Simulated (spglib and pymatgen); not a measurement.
The cell below is in an arbitrary setting: basis, origin, orientation and order of atoms are not standard.

```xyz
6
Lattice="-5.8440 1.5751 2.7052 0.4666 -0.6375 -8.7440 -3.7811 -1.9145 3.0697" Properties=species:S:1:pos:R:3 pbc="T T T"
Pd    -2.1358     0.4757    -0.6432
Pd    -4.8245     0.9445    -3.6626
Te    -8.4879    -0.6192     2.1000
Te    -2.2534     0.1249    -3.3360
Te    -5.4087     1.2312     2.3886
Te    -5.3326    -1.7255    -3.6246
```

Q: Reduce this cell to its standard setting and name the space group.

A: Trigonal, point group -3m, Pearson symbol hP3; the primitive cell holds 3 atoms. Sites, in one of the equivalent choices of origin:

Space group P-3m1 (No. 164); a = 4.070 Å, b = 4.070 Å, c = 5.233 Å, α = 90.00°, β = 90.00°, γ = 120.00°

| atom | site | symmetry | x | y | z |
|---|---|---|---|---|---|
| Te | 2d | 3m. | 0.3333 | 0.6667 | 0.2611 |
| Pd | 1a | -3m. | 0.0000 | 0.0000 | 0.0000 |

The structure is the DFT-relaxed one (GGA, GGA+U or r2SCAN) of Materials Project entry mp-782. (spglib and pymatgen; tolerance 0.01 Å.)
